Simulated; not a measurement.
KYTe$_{2}$:
```xyz
4
Lattice="2.2463 1.2969 8.1705 -2.2463 1.2969 8.1705 0.0000 -2.5938 8.1705" Properties=species:S:1:pos:R:3 pbc="T T T"
K      0.0000     0.0000    12.2558
Y      0.0000     0.0000     0.0000
Te     0.0000     0.0000     6.4559
Te     0.0000     0.0000    18.0557
```

Relaxed with r²SCAN. Special points in fractions of this cell's reciprocal vectors: Γ (0.000, 0.000, 0.000); T (0.500, 0.500, 0.500); H2 (0.817, 0.183, 0.500); H0 (0.500, -0.183, 0.183); L (0.500, 0.000, 0.000); S0 (0.342, -0.342, 0.000); S2 (0.658, 0.000, 0.342); F (0.500, 0.000, 0.500).

Question: List the band energies nearest the valence-band maximum at these points for r²SCAN in a plane-wave PAW code.

Answer: In eV from the valence-band maximum; about four levels below and three above (degenerate sets whole), none deeper than 8.9 eV; points with the same levels are listed once.

```json
[
 {"k": "Γ", "below": "-1.54 -1.54 -0.39 0.00 0.00", "above": "2.56 2.56 2.67"},
 {"k": "T", "below": "-1.49 -1.49 -1.35 -0.12 -0.12", "above": "2.59 2.59 2.85"},
 {"k": "H2", "below": "-2.31 -1.62 -1.43 -1.39", "above": "2.79 3.31 3.54"},
 {"k": "L", "below": "-1.64 -1.43 -1.42 -1.01", "above": "1.99 3.71 3.73"},
 {"k": "S0", "below": "-2.36 -1.61 -1.45 -1.40", "above": "2.81 3.40 3.46"},
 {"k": "F", "below": "-1.55 -1.47 -1.11 -0.97", "above": "1.68 3.67 3.72"}
]
```

Space group R-3m. The first step of the workflow began from a Materials Project structure, measured or hypothetical; the Crystallography Open Database copy checked does not list it. Whether it is the stable phase at ambient conditions was not checked. The r²SCAN relaxation kept the symmetry of its start; its stability against distortions is not shown here. No spin polarisation was allowed. Scalar-relativistic: spin–orbit coupling is off unless named, which matters more the heavier the elements.

Potentials: the later of the program's two PAW sets.
